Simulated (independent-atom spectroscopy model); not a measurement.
## MnAl₂Cr₃: ion backscattering

Material: MnAl₂Cr₃, density 5.357 g/cm³ (from a DFT-relaxed cell). Calculated for a thin film: kinematic factor at the mean atomic weight, Rutherford cross section in the laboratory frame with L'Ecuyer screening, area = atoms × cross section. Energy loss, isotope splitting and nuclear resonances are left out, resolution is ideal, and atoms about as light as the ion give no peak.

Input settings:

```yaml
task: "rbs"
elements: ["Mn", "Al", "Cr"]
counts: [1, 2, 3]
density: 5.357   # g/cm^3
ion: "He"
ion_energy: 1.5   # MeV
scattering_angle: 160   # deg
```

Conditions: 1.5 MeV ⁴He ions, scattering angle 160°.

```csv
energy (keV),assignment,relative intensity,kinematic factor,cross section (b/sr)
840,Al,19.0,0.5600,0.396
1112,Cr,100.0,0.7414,1.39
1130,Mn,36.2,0.7534,1.51
```

Task: How do the shares of the listed intensity compare with the atomic fractions?

Result: Cr: 64.4 % of the intensity, 50.0 % of the atoms; Mn: 23.3 % of the intensity, 16.7 % of the atoms; Al: 12.3 % of the intensity, 33.3 % of the atoms. The Rutherford cross section grows roughly as Z².
